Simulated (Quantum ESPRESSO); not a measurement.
```
KNaCl2
1.0
    2.10718     1.21658     6.81050
   -2.10718     1.21658     6.81050
    0.00000    -2.43317     6.81050
K Na Cl
1 1 2
Direct
  0.50000   0.50000   0.50000
  0.00000   0.00000   0.00000
  0.74074   0.74074   0.74074
  0.25926   0.25926   0.25926
```
The cell was made here from a computed Materials Project entry: strained by -2 % along the unique axis and by +1 % across it, atoms relaxed (PBE without dispersion, pw.x of a modified build of Quantum ESPRESSO, symmetry kept). The parent is KNaCl2 in R-3m; whether this form has been observed was not checked. Stability against distortions was not tested.

A lattice sum over point charges, one formal value an element (K +1, Na +1, Cl -1), with no Sternheimer factor, costs far less than a self-consistent run. Taken along the main axis of each site's self-consistent tensor, it gives:

```csv
site,"V along that axis, point charges (a.u.)"
K (atom 1),-0.005
Na (atom 2),0.007
"Cl (atoms 3, 4)",-0.001
```

How do the values of the PAW reconstruction of the field gradient on a scalar-relativistic PBE ground state (Quantum ESPRESSO, JTH datasets) compare?


| site | Vzz, PAW (a.u.) | PAW over point charges |
|---|---|---|
| K | -0.083 | 16 |
| Na | 0.034 | 4.7 |
| Cl | -0.047 | – |
  Cores are frozen. Against all-electron runs on small test molecules, this scheme's |Vzz| missed by +10 % on K, −3 to −9 % on Cl. Na had no test against all-electron runs.
